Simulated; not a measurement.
SnTe:
```cif
data_SnTe
_chemical_formula_sum 'Sn1 Te1'
_space_group_name_H-M_alt 'P 1'
_space_group_IT_number 1
_cell_length_a 4.57850
_cell_length_b 4.57850
_cell_length_c 4.57850
_cell_angle_alpha 58.726
_cell_angle_beta 58.726
_cell_angle_gamma 58.726
loop_
_space_group_symop_operation_xyz
  'x, y, z'
loop_
_atom_site_label
_atom_site_type_symbol
_atom_site_fract_x
_atom_site_fract_y
_atom_site_fract_z
_atom_site_occupancy
Sn1 Sn 0.23861 0.23861 0.23861 1
Te1 Te 0.76139 0.76139 0.76139 1
```

Relaxed with r²SCAN.

Q: Decompose the optical modes at the zone centre into irreducible representations, and say which are infrared and Raman allowed.

A: Point group 3m: Γ_opt = A1 + E. Infrared: A1, E. Raman: A1, E.

Q: Assign frequencies (DFPT, the unnamed program at the r²SCAN level (PAW); without the LO–TO term).

A: E 52, A1 85 cm⁻¹.

Space group R3m. A made-up cell: these elements were put on the sites of a structure type; neither database checked (COD, Materials Project) lists it. It is not the phase usual at ambient conditions (space group No. 225). The cell was relaxed with r²SCAN under the symmetry of its start; of distortions, only those at the zone centre were tested. Spin–orbit coupling is left out wherever it is not named.

Potentials: the later of the program's two PAW sets.
